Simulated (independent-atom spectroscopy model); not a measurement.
Calculated for a thin film: kinematic factor at the mean atomic weight, Rutherford cross section in the laboratory frame with L'Ecuyer screening, area = atoms × cross section. Energy loss, isotope splitting and nuclear resonances are left out, resolution is ideal, and atoms about as light as the ion give no peak. Conditions: 2.3 MeV ⁴He ions, scattering angle 165°.

Q: Every element of the compound shows at least one peak. Which elements are present, and in what ratio?

```
energy (keV)  relative intensity
         172                0.19
         842                20.9
        1734                30.9
        1760               100.0
```

In this model the signal per atom, relative to the largest, is 0.00569 for the peak at 172, 0.0784 for the peak at 842, 0.927 for the peak at 1734, 1.00 for the peak at 1760.

A: LiFeCo₃O₈. Assignments: 172 Li, 842 O, 1734 Fe, 1760 Co. Intensity over signal per atom gives Li 0.19/0.00569 ≈ 33, O 20.9/0.0784 ≈ 270, Fe 30.9/0.927 ≈ 33, Co 100.0/1.00 ≈ 100, in the ratio 1 : 8 : 1 : 3.
